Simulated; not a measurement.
**Does relaxation matter for the field gradients of CsPbBr3 with iodine replacing Br?**

Start: a supercell of CsPbBr3 (cubic perovskite type, Pm-3m) built from a COD entry, with all atoms left at the host's positions.

Space group I4/mmm (No. 139); a = 11.7400, c = 11.7400 Å.

| site | Wyckoff | site symmetry | x | y | z |
| --- | --- | --- | --- | --- | --- |
| Cs | 8h | m.2m | 0.7500 | 0.2500 | 0.5000 |
| Pb5 | 4e | 4mm | 0.5000 | 0.5000 | 0.7500 |
| Pb6 | 4d | -4m2 | 0.0000 | 0.5000 | 0.7500 |
| I | 2a | 4/mmm | 0.5000 | 0.5000 | 0.5000 |
| Br10 | 4c | mmm. | 0.5000 | 0.0000 | 0.0000 |
| Br12 | 2b | 4/mmm | 0.5000 | 0.5000 | 0.0000 |
| Br13 | 16n | .m. | 0.5000 | 0.2500 | 0.7500 |

One atom of each set is listed; the run and its k-mesh use a cell of 20 atoms with edges of 10.17, 10.17, 10.17 Å.

The numbers come from a DFT calculation (PBE, plane waves and PAW, scalar-relativistic, 420 eV cutoff, Γ-centred 2×2×2 k-points, Fermi–Dirac smearing 0.01 eV).

The largest force at the start is 0.79 eV/Å. Relaxing the ions at fixed cell moves them by 0.089 Å at most (atom 5, Pb) and 0.030 Å rms.

```tsv
site	moved (Å)	first shell before	first shell after	V_zz before (10²¹ V/m²)	η before
Cs	0.008	1 I at 4.15 Å, 11 Br at 4.15 Å	11 Br at 4.14–4.17 Å, 1 I at 4.16 Å	-0.037	0.13
Pb5	0.089	5 Br at 2.93–2.94 Å, 1 I at 2.94 Å	5 Br at 2.85–2.94 Å, 1 I at 3.02 Å	-10.49	0.00
Pb6	0.000	6 Br at 2.94 Å	6 Br at 2.93–2.94 Å	<0.005	–
I	0.000	2 Pb at 2.94 Å, angle 180°	2 Pb at 3.02 Å, angle 180°	28.9	0.00
Br10	0.000	2 Pb at 2.93–2.94 Å, angle 180°	2 Pb at 2.93–2.94 Å, angle 180°	19.40	0.00
Br12	0.000	2 Pb at 2.93–2.94 Å, angle 180°	2 Pb at 2.85 Å, angle 180°	17.36	0.00
Br13	0.016	2 Pb at 2.94 Å, angle 180°	2 Pb at 2.93–2.94 Å, angle 179°	19.60	0.02
```

Question: How do the gradients change?

Answer: 

```csv
site,V_zz after,η after,change of V_zz
Cs,0.010,0.31,–
Pb5,-9.73,0.00,+0.76
Pb6,0.14,0.00,+0.14
I,27.1,0.00,-1.72
Br10,19.38,0.02,-0.02
Br12,18.60,0.00,+1.24
Br13,19.58,0.02,-0.02
```

The largest change of V_zz along a kept axis is on I, from 28.9 to 27.1. In per cent, |V_zz| changes by -7 on Pb, -6 on I, 0 to +7 on Br (all sites that start above 0.5). On Cs the largest principal value lies along another axis in the second run, so the two V_zz can't be compared directly.

The defect repeats with the cell of 20 atoms, so it feels its images: sites between two images don't show the values beside a lone defect, and zeros or small values of η there can come from the images' arrangement. Br carries a gradient in the pure host already, so the values there aren't the defect's effect alone. This high-symmetry form of CsPbBr3 is unstable when cold, to tilts of the octahedra. The symmetry of the cell holds that distortion back, wholly or in part, and it would change the field gradients, the more the larger the distortion. Spin–orbit coupling is left out, which by the program's warning shifts gradients at and beside heavy atoms such as Pb by some per cent, and by up to a factor of two.
Before: The neighbours have not yet relaxed around the defect (largest force 0.79 eV/Å), so a real crystal will differ.
After: The relaxation keeps the site symmetry 4/mmm of the start, so the impurity can't leave its site, and an angle of 180° at it is imposed, not found; a start off the site could end lower.

Timing: of two timed runs behind this (inputs of 20 atoms), the shorter took 21 s of wall time and the longer 39 s, on one thread of Intel Xeon 6975P-C (Granite Rapids). Launch command: `dft run input.yaml --threads 1 --pin off --max-ram 3072MiB --backend cpu --events-out ev --progress --plain --runs-dir out`. The machines were shared with other jobs. The program was a development build.
